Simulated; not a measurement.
**InAs with Cd replacing In: gradients before and after relaxing the atoms**

Start: a supercell of InAs (zinc blende type, F-43m) built from a COD entry (the entry's cell lengths or inner coordinates differ somewhat from later room-temperature determinations), with all atoms left at the host's positions.

Space group F-43m (No. 216); a = 18.1080 Å.

| site | Wyckoff | site symmetry | x | y | z |
| --- | --- | --- | --- | --- | --- |
| Cd | 4a | -43m | 0.0000 | 0.0000 | 0.0000 |
| In2 | 48h | ..m | 0.1667 | 0.0000 | 0.1667 |
| In5 | 16e | .3m | 0.3333 | 0.8333 | 0.1667 |
| In9 | 16e | .3m | 0.6667 | 0.6667 | 0.3333 |
| In15 | 24f | 2.mm | 0.5000 | 0.6667 | 0.5000 |
| As28 | 16e | .3m | 0.0833 | 0.9167 | 0.0833 |
| As29 | 24g | 2.mm | 0.2500 | 0.9167 | 0.2500 |
| As33 | 48h | ..m | 0.5833 | 0.7500 | 0.4167 |
| As41 | 16e | .3m | 0.4167 | 0.5833 | 0.4167 |
| As54 | 4c | -43m | 0.7500 | 0.2500 | 0.7500 |

One atom of each set is listed; the run and its k-mesh use a cell of 54 atoms with edges of 12.80, 12.80, 12.80 Å.

All values are calculated (DFT, PBE, plane waves and PAW, scalar-relativistic, 420 eV cutoff, Γ-centred 2×2×2 k-points, Fermi–Dirac smearing 0.01 eV, cell charge -1), not measured.

The largest force at the start is 0.28 eV/Å. Relaxing the ions at fixed cell moves them by 0.032 Å at most (atom 2, In) and 0.018 Å rms.

```csv
site,moved (Å),first shell before,first shell after,V_zz before (10²¹ V/m²),η before
Cd,0.000,4 As at 2.61 Å,4 As at 2.59 Å,0.00,–
In2,0.032,4 As at 2.61 Å,4 As at 2.59–2.62 Å,-1.82,0.41
In5,0.008,4 As at 2.61 Å,4 As at 2.61–2.62 Å,0.40,0.00
In9,0.005,4 As at 2.61 Å,4 As at 2.62 Å,0.34,0.00
In15,0.009,4 As at 2.61 Å,4 As at 2.62 Å,-0.22,0.81
As28,0.023,"1 Cd at 2.61 Å, 3 In at 2.61 Å","1 Cd at 2.59 Å, 3 In at 2.59 Å",-7.28,0.00
As29,0.006,4 In at 2.61 Å,4 In at 2.61 Å,-1.53,0.39
As33,0.010,4 In at 2.61 Å,4 In at 2.62 Å,0.69,0.41
As41,0.001,4 In at 2.61 Å,4 In at 2.62 Å,-0.085,0.00
```

Q: How do the gradients change?

A: 

```tsv
site	V_zz after	η after	change of V_zz
Cd	0.00	–	0.00
In2	-2.78	0.40	-0.96
In5	0.50	0.00	+0.10
In9	0.35	0.00	+0.01
In15	0.48	0.89	–
As28	-6.84	0.00	+0.44
As29	-0.98	0.63	+0.55
As33	0.48	0.92	-0.21
As41	-0.032	0.00	+0.05
```

The largest change of V_zz along a kept axis is on In2, from -1.82 to -2.78. In per cent, |V_zz| changes by -6 on As (all sites that start above 2). Where |V_zz| stays above 0.1 and the axes keep their order, η moves most on As33, from 0.41 to 0.92. On In15 the largest principal value lies along another axis in the second run, so the two V_zz can't be compared directly. Other sites without a gradient aren't listed.

The run isn't spin-polarised, and a state with spin may lie lower. The defect repeats with the cell of 54 atoms, so it feels its images: sites between two images don't show the values beside a lone defect, and zeros or small values of η there can come from the images' arrangement. A uniform background compensates the cell's charge. The defect cell has no gap above 0.1 eV on its mesh, so the values can hang on the smearing and the k-mesh. Without spin–orbit coupling (the program notes it for Cd and In) the gradients can shift by some per cent, and by up to a factor of two, as the program warns.
Before: The neighbours have not yet relaxed around the defect (largest force 0.28 eV/Å), so a real crystal will differ.
After: The relaxation keeps the site symmetry -43m of the start, so the impurity can't leave its site; a distortion that would localise the partly filled state isn't explored.

Of two timed runs behind this (inputs of 54 atoms), the shorter took 86 s of wall time and the longer 3 min, on 4 threads of Arm Neoverse V2. Launch command: `dft run input.yaml --threads 4 --pin off --max-ram 8192MiB --backend cpu --events-out ev --progress --plain --runs-dir out`. The machines were shared with other jobs. The program was a development build.
